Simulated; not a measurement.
Relaxed-ion elastic tensor of MgSe (rock salt, Fm-3m) in GPa (Voigt order), the unnamed program at the r²SCAN level (PAW); density 4.19 g/cm³, 20.48 Å³ per atom.

```
 125  37.0  37.0   0.0   0.0   0.0
37.0   125  37.0   0.0   0.0   0.0
37.0  37.0   125   0.0   0.0   0.0
 0.0   0.0   0.0  48.5   0.0   0.0
 0.0   0.0   0.0   0.0  48.5   0.0
 0.0   0.0   0.0   0.0   0.0  48.5
```

Is the crystal mechanically stable?

Yes: the smallest eigenvalue of C is 48.5 GPa.

Work out the Voigt, Reuss and Hill averages.

K_V = 66.2, K_R = 66.2, K_H = 66.2; G_V = 46.6, G_R = 46.5, G_H = 46.6 GPa.

Give Young's modulus, Poisson's ratio, Pugh's ratio and the universal anisotropy index.

E = 9KG/(3K + G) = 113 GPa; ν = 0.22; K/G = 1.42 (brittle by the Pugh limit of 1.75); A_U = 5G_V/G_R + K_V/K_R − 6 = 0.01.

Estimate the sound speeds and the Debye temperature.

v_l = √((K + 4G/3)/ρ) = 5540 m/s, v_t = √(G/ρ) = 3330 m/s, mean 3690 m/s; Θ = (h/k)(3n/4πV)^(1/3) v_m = 401 K.

Give the Zener ratio and Young's modulus along [100], [110] and [111].

A = 2C44/(C11 − C12) = 1.11; 1/E = S11 − 2(S11 − S12 − S44/2)Γ with Γ = 0, 1/4, 1/3 gives 108, 114, 117 GPa.

Solve the Christoffel equation for the three sound speeds along [100], [110], [111].

Eigenvalues of C_ijkl n_j n_l equal ρv². In km/s, slowest first: [100] 3.40, 3.40, 5.46; [110] 3.24, 3.40, 5.56; [111] 3.29, 3.29, 5.59.

Symmetry was held in the r²SCAN relaxation. The volume moved by -30 % from the start of the relaxation.

Potentials: the later of the program's two PAW sets.
